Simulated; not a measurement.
An input:

Input:
```yaml
crystal:
  lattice:
    - [3.186607145, 0.0, 0.0]
    - [0.0, 3.186607145, 0.0]
    - [0.0, 0.0, 3.186607145]
  atoms:
    - { symbol: Au, position: [0.0, 0.0, 0.0] }
    - { symbol: Zn, position: [0.5, 0.5, 0.5] }
kpoints:
  mp_grid: { grid: [13, 13, 13] }
  band_path:
    path:
      - [[0.0, 0.0, 0.0], [0.0, 0.5, 0.0], [0.5, 0.5, 0.0], [0.0, 0.0, 0.0], [0.5, 0.5, 0.5], [0.0, 0.5, 0.0]]  # Γ-X-M-Γ-R-X
      - [[0.5, 0.5, 0.5], [0.5, 0.5, 0.0]]  # R-M
    npoints: 18
basis: { xc_grid: 2 }
hamiltonian:
  xc: pbe
  pseudopotentials: { kind: paw }
scf:
  n_extra_bands: 8
  convergence: { dr2_threshold: 0.0000000001 }
  occupations: { method: gaussian, width: 0.1 }
checkpoint: { write: metal.run }
output:
  forces: true
  stress: true
  eigenvalues: true
  cutoff_correction: 700 eV
  dos:
    e_range: [-15.0, 12.0]
    de: 0.05
    nscf_kmesh: { grid: [19, 19, 19] }
    projected: { site_lists: { cell: [Au, Zn] } }
```

### Question
How many symmetry operations and irreducible k-points will the run report?

### Answer
48 operations, 84 of 2197 k-points.

### Question
With a cutoff of 420 eV, how many plane waves at Γ?

### Answer
619.

It took around 16 core-seconds (rough) on shared server cores.

Space group Pm-3m (CsCl type). The cell was relaxed with PBE under the symmetry of its start. Spin–orbit coupling is left out wherever it is not named.

Potentials: the later of the program's two PAW sets.

The program is a plane-wave DFT code.
